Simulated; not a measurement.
## A failed SCF run of Cu$_{4}$Te$_{2}$AuBr$_{2}$O$_{6}$F$_{5}$

Cu$_{4}$Te$_{2}$AuBr$_{2}$O$_{6}$F$_{5}$ is taken as an unrelaxed stack of two materials, 20 atoms in the cell.

Theory: DFT, PBE, PAW, plane waves, scalar-relativistic (development build ahead of 0.2.0).

```yaml
crystal:
  lattice:
    - [6.118963, -0.107412, 0.028264]
    - [-0.170976, -7.793262, -0.097212]
    - [0.038525, 0.101314, 8.118063]
  atoms:
    - { symbol: Te, position: [0.552804, 0.471756, 0.274938] }
    - { symbol: Te, position: [0.069439, 0.945615, 0.502605] }
    - { symbol: Cu, position: [0.043367, 0.317439, 0.146345] }
    - { symbol: Cu, position: [0.560063, 0.133594, 0.573636] }
    - { symbol: O, position: [0.381239, 0.301748, 0.159973] }
    - { symbol: O, position: [0.87354, 0.182449, 0.572894] }
    - { symbol: O, position: [0.271932, 0.112159, 0.553035] }
    - { symbol: O, position: [0.780985, 0.313205, 0.206904] }
    - { symbol: Cu, position: [0.608858, 0.131729, 0.056565] }
    - { symbol: O, position: [0.031894, 0.055862, 0.237065] }
    - { symbol: O, position: [0.571098, 0.367749, 0.505772] }
    - { symbol: Br, position: [0.07333, 0.549389, 0.286795] }
    - { symbol: Br, position: [0.588814, 0.875604, 0.43167] }
    - { symbol: Au, position: [0.282605, 0.652913, 0.774035] }
    - { symbol: F, position: [0.349922, 0.466709, 0.806513] }
    - { symbol: F, position: [0.143232, 0.910212, 0.754979] }
    - { symbol: F, position: [0.757949, 0.134222, 0.770022] }
    - { symbol: F, position: [0.910086, 0.546256, 0.769793] }
    - { symbol: F, position: [0.508396, 0.806523, 0.753572] }
    - { symbol: Cu, position: [0.662388, 0.336317, 0.912515] }
hamiltonian:
  xc: pbe
  pseudopotentials: { kind: paw }
basis:
  ecutwfc: 420
kpoints:
  mp_grid: { grid: [2, 2, 2] }
scf:
  occupations: { method: fermi_dirac, width: 0.02 }
  lower_state_search: "off"
  algorithm: density_mixing
  max_iter: 100
  mixing: { algorithm: anderson, ndim: 1, beta: 0.2, preconditioner: none }
output:
  forces: true
  stress: true
```

The starting density is a sum of atomic densities corrected by a trained network, so it is already close to self-consistency.

A semilocal functional without U tends to delocalise d and f electrons, and can give a metal where the real compound is an insulator.

Launched as:
```sh
dft run input.yaml --threads 2 --pin off --max-ram 5120MiB --backend cpu --events-out ev --progress --plain --runs-dir out
```

Time: 4.6 min on 2 threads of Arm Neoverse V1, with other jobs on the host, peak memory 0.99 GiB.

```
iteration  Harris–Foulkes energy + 66595 (eV)  density residual (eV)
        1                              0.2878               6.45e-01
        2                              0.1922               3.42e+00
        3                             -1.0798               2.48e+01
        4                             -9.5679               1.98e+02
        5                            -38.5303               5.24e+02
        6                            -69.4785               8.81e+02
       10                           -129.2151               1.31e+03
       19                           -119.7651               7.72e+02
       28                            -52.8623               7.76e+02
       37                           -101.1926               1.07e+03
       46                           -123.0112               1.19e+03
       55                           -131.6899               8.63e+02
       64                            -62.4159               8.93e+02
       73                           -110.0701               1.15e+03
       82                           -127.8009               1.12e+03
       91                           -117.5574               7.54e+02
       96                            -62.3958               8.92e+02
       97                           -109.9627               1.15e+03
       98                           -127.7538               1.13e+03
       99                           -117.6541               7.55e+02
      100                            -53.1646               7.84e+02
```

The run ends with: did not converge after 100 iterations: dr2 = 7.84e2 (threshold 1.00e-7), under the density mixer `anderson` [...]

What is the cause, and what cures it?

The residual grows instead of falling: it starts at 6.5e-01 eV and lies around 9e+02 eV in the last third of the run, so the iteration is unstable (each step overshoots). The setting at fault is “linear mixing, β 0.2, no preconditioner”: with the default settings (MSR1 mixing, preconditioner LDOS) the same cell converges in 21 iterations, with no gap on the k-mesh. The step is too long for the response of this metal; Kerker's filter doesn't cure it, so long-wavelength sloshing isn't the whole cause. Changes that cure it: mixing history raised to 8 (20 iterations, the same free energy, forces change by up to 0.001 eV/Å); a switch to direct minimisation allowed after 20 iterations, with a limit of 100 (29 iterations). Makes the iteration stable but too slow for the limit: β lowered to 0.05 (not converged after 100 iterations). No help: Kerker preconditioner added (cycles, last residual 1e+00 eV).
